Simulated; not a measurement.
## MgZn (R-3m), axial (c/a) deformation path

Computed with an electronic-structure code, DFT PBEsol, scalar-relativistic, plane waves, PAW. Settings: plane waves to 420 eV, k-mesh 21×21×21 (Γ-centred), Gaussian smearing 0.15 eV. No spin polarisation. Energies are free energies at this smearing, counted from the undisturbed cell; pressure is positive in compression.

The undisturbed cell (as given, not relaxed at this level; it stands at -2.1 GPa, and it needn't be the usual structure):

```yaml
crystal:
  lattice:
    - [1.58260, 0.91372, 4.40964]
    - [-1.58260, 0.91372, 4.40964]
    - [0.00000, -1.82743, 4.40964]
  atoms:
    - { symbol: Mg, position: [0.00000, 0.00000, 0.00000] }
    - { symbol: Zn, position: [0.50000, 0.50000, 0.50000] }
```

At fixed volume and fractional coordinates, lengths along (0.000, 0.000, 1.000) are scaled against those across it; ρ is that ratio over its starting value. The cell is metallic on the mesh throughout.

```
    ρ  ΔE (meV/atom)
0.850           73.8
0.920           31.3
1.000            0.0
1.100            1.9
1.200           33.1
```

Question: Predict the pressure (GPa) at each point.

Answer:
```
    ρ  pressure (GPa)
0.850             0.3
0.920            -0.9
1.000            -2.1
1.100            -2.8
1.200            -2.7
```

Cost: 5 of the runs behind this (PBEsol single point; inputs of 2 atoms) took 21 to 24 s of wall time each (median 23 s), on one thread (processor not recorded). Launch command: `dft run input.yaml --threads 1 --pin off --max-ram 1228MiB --backend cpu --events-out ev --progress --plain --runs-dir out`. The program was a development build.
